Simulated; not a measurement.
An input:

Input:
```yaml
crystal:
  lattice:
    - [3.1889501939, 0.0, 0.0]
    - [-1.594475097, 2.7617118793, 0.0]
    - [0.0, 0.0, 5.1077604624]
  atoms:
    - { symbol: Mg, position: [0.3333333333, 0.6666666667, 0.75] }
    - { symbol: Mg, position: [0.6666666667, 0.3333333333, 0.25] }
kpoints:
  mp_grid: { grid: [15, 15, 8] }
  band_path:
    path:
      - [[0.0, 0.0, 0.0], [0.5, 0.0, 0.0], [0.3333333333, 0.3333333333, 0.0], [0.0, 0.0, 0.0], [0.0, 0.0, 0.5], [0.5, 0.0, 0.5], [0.3333333333, 0.3333333333, 0.5], [0.0, 0.0, 0.5]]  # Γ-M-K-Γ-A-L-H-A
      - [[0.5, 0.0, 0.5], [0.5, 0.0, 0.0]]  # L-M
      - [[0.3333333333, 0.3333333333, 0.5], [0.3333333333, 0.3333333333, 0.0]]  # H-K
    npoints: 12
basis: { xc_grid: 2 }
hamiltonian:
  xc: pbesol
  pseudopotentials: { paw: { folder: ./paw }, kind: paw }
scf:
  n_extra_bands: 8
  convergence: { dr2_threshold: 0.0000000001 }
  occupations: { method: gaussian, width: 0.1 }
checkpoint: { write: metal.run }
output:
  forces: true
  stress: true
  eigenvalues: true
  cutoff_correction: 700 eV
  dos:
    e_range: [-15.0, 12.0]
    de: 0.05
    nscf_kmesh: { grid: [22, 22, 12] }
    projected: { site_lists: { cell: [Mg] } }
```

Problem. How many symmetry operations and irreducible k-points will the run report?

Solution. 24 operations, 135 of 1800 k-points.

Problem. With a cutoff of 420 eV, how many plane waves at Γ?

Solution. 881.

It took roughly 30 core-seconds on shared server cores.

Space group P6_3/mmc (hcp (Mg type)). The cell was relaxed with PBEsol under the symmetry of its start; of distortions, only those at the zone centre were tested.

Potentials: the earlier of the program's two PAW sets. The files were generated under PBE; for other functionals the program regenerates the frozen cores, and for LDA and PBEsol the local potential too.

The program is a plane-wave DFT code.
